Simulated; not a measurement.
Ba (bcc (W type), space group No. 229) at seven volumes, DFT-PBEsol with PAW potentials, scaled uniformly. One row is withheld.

```
V (Å³/atom)  P (GPa)
-----------  -------
52.747          0.99
54.486          0.61
56.225             ?
57.964          0.00
59.703         -0.25
61.442         -0.48
63.181         -0.68
```

Question: Fit the shown pressures and predict the withheld one.

Answer: Third-order Birch–Murnaghan: P = (3/2)B₀(x^(7/2) − x^(5/2))[1 + (3/4)(B′ − 4)(x − 1)] with x = (V₀/V)^(2/3). Least squares on the six rows gives V₀ = 57.963 Å³/atom, B₀ = 9.030 GPa, B′ = 3.17. At V = 56.225, x = 1.0205 and P = 0.29 GPa. The run itself gave 0.29 GPa.

Space group Im-3m (bcc (W type)). The cell was relaxed with PBEsol under the symmetry of its start. Scalar-relativistic: spin–orbit coupling is off unless named, which matters more the heavier the elements.

Potentials: the earlier of the program's two PAW sets. The files were generated under PBE; for other functionals the program regenerates the frozen cores, and for LDA and PBEsol the local potential too.
